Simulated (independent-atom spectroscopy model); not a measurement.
Simulated ion backscattering from a thin film (Rutherford cross sections with L'Ecuyer screening, mean atomic weights, no energy loss or resonances); ideal resolution, and atoms about as light as the ion give no peak. Conditions: 2 MeV ⁴He ions, scattering angle 170°.

Task: Which composition gives this spectrum?

```tsv
energy (keV)	relative intensity
725	3.8
1786	100.0
1814	32.3
```

In this model the signal per atom, relative to the largest, is 0.0131 for the peak at 725, 0.774 for the peak at 1786, 1.00 for the peak at 1814.

A. Ce₃Dy₂O₉
B. Ce₅Dy₂O₁₃
C. Ce₄DyO₉
D. Ce₂Dy₂O₇

Result: C. Assignments: 725 O, 1786 Ce, 1814 Dy. Intensity over signal per atom gives O 3.8/0.0131 ≈ 290, Ce 100.0/0.774 ≈ 130, Dy 32.3/1.00 ≈ 32, in the ratio 9 : 4 : 1.
